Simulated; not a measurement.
Data:

Mn3Sn:
```yaml
crystal:
  lattice:
    - [5.38767, 0.00000, 0.00000]
    - [-2.69384, 4.66586, 0.00000]
    - [0.00000, 0.00000, 8.50864]
  atoms:
    - { symbol: Mn, position: [0.84919, 0.69838, 0.86952] }
    - { symbol: Mn, position: [0.15081, 0.84919, 0.13048] }
    - { symbol: Mn, position: [0.30162, 0.15081, 0.86952] }
    - { symbol: Mn, position: [0.15081, 0.30162, 0.13048] }
    - { symbol: Mn, position: [0.84919, 0.15081, 0.86952] }
    - { symbol: Mn, position: [0.69838, 0.84919, 0.13048] }
    - { symbol: Sn, position: [0.33333, 0.66667, 0.88127] }
    - { symbol: Sn, position: [0.66667, 0.33333, 0.11873] }
    - { symbol: Mn, position: [0.84919, 0.69838, 0.36952] }
    - { symbol: Mn, position: [0.15081, 0.84919, 0.63048] }
    - { symbol: Mn, position: [0.30162, 0.15081, 0.36952] }
    - { symbol: Mn, position: [0.15081, 0.30162, 0.63048] }
    - { symbol: Mn, position: [0.84919, 0.15081, 0.36952] }
    - { symbol: Mn, position: [0.69838, 0.84919, 0.63048] }
    - { symbol: Sn, position: [0.33333, 0.66667, 0.38127] }
    - { symbol: Sn, position: [0.66667, 0.33333, 0.61873] }
```
The run is spin-polarised.

This is the PBEsol-relaxed structure.

Task: All from PBEsol (plane waves, PAW), unless another level is named. Predict the magnetic order.

Result: antiferromagnetic.

Space group P-3m1. The workflow started from an entry of the Crystallography Open Database (COD); the relaxed space group is not among those it files for this formula. COD files the formula under space group No. 194; this cell is that structure doubled along c, with its symmetry lowered by the collinear spin order. Whether it is the stable phase at ambient conditions was not checked. The cell was relaxed with PBEsol under the symmetry of its start, as lowered by the spin order; its stability against distortions is not shown here. Magnetic state: antiferromagnetic, chosen from 5 collinear starts compared on coarse meshes (ties went to the first, and starts can fall back to one state), not a proven ground state. Real Mn3Sn is a non-collinear, triangular antiferromagnet, an order that was not tried. The volume moved by -15 % from the start of the relaxation. Its formation energy is positive at this level, in this collinear state. Spin–orbit coupling is left out wherever it is not named.

Potentials: the earlier of the program's two PAW sets. The files were generated under PBE; for other functionals the program regenerates the frozen cores, and for LDA and PBEsol the local potential too.
